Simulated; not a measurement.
# How far is this ScAl from the hull?

Computed with DFT PBE, scalar-relativistic, plane waves, PAW. Settings: cutoff 420 eV, Γ-centred meshes spaced at most about 0.3 Å⁻¹, and about 0.25 Å⁻¹ or finer for metals (2π included), Gaussian smearing. No spin polarisation.

Energies over the elements count from the elements' standard structures at the same level, with no fitted energy shifts.

These are static total energies at zero pressure.

The competitors are the elements and 5 reference phases of this chemical system (from databases or known types: Sc2Al, Sc3Al, ScAl, ScAl2, ScAl3), relaxed at the same level; other known phases may be missing.

The candidate was reached from: Al/Sc ordered on a cell of Bi.

```cif
data_structure
_symmetry_space_group_name_H-M 'P-6m2'
_symmetry_Int_Tables_number 187
_cell_length_a 3.1742
_cell_length_b 3.1742
_cell_length_c 4.7416
_cell_angle_alpha 90.000
_cell_angle_beta 90.000
_cell_angle_gamma 120.000
_cell_volume 41.37
loop_
_atom_site_label
_atom_site_type_symbol
_atom_site_symmetry_multiplicity
_atom_site_Wyckoff_symbol
_atom_site_fract_x
_atom_site_fract_y
_atom_site_fract_z
_atom_site_occupancy
Sc1 Sc 1 f 0.66667 0.33333 0.50000 1
Al1 Al 1 c 0.33333 0.66667 0.00000 1
```

Task: Where does it stand against these competitors?

Result: Not the lowest form: another structure of the same formula lies lower. Its formation energy is -0.189 eV/atom. The lowest competing phase at this composition is this:

```tsv
phase	space group	source	share of atoms	ΔE_f (eV/atom)
ScAl	Pm-3m (No. 221)	Materials Project	1.0000	-0.448
```

The candidate lies 0.26 eV/atom above this phase. The candidate matches no cell in the subsets of the Crystallography Open Database and the Materials Project at hand. A phase this far over the hull is unlikely to be made.
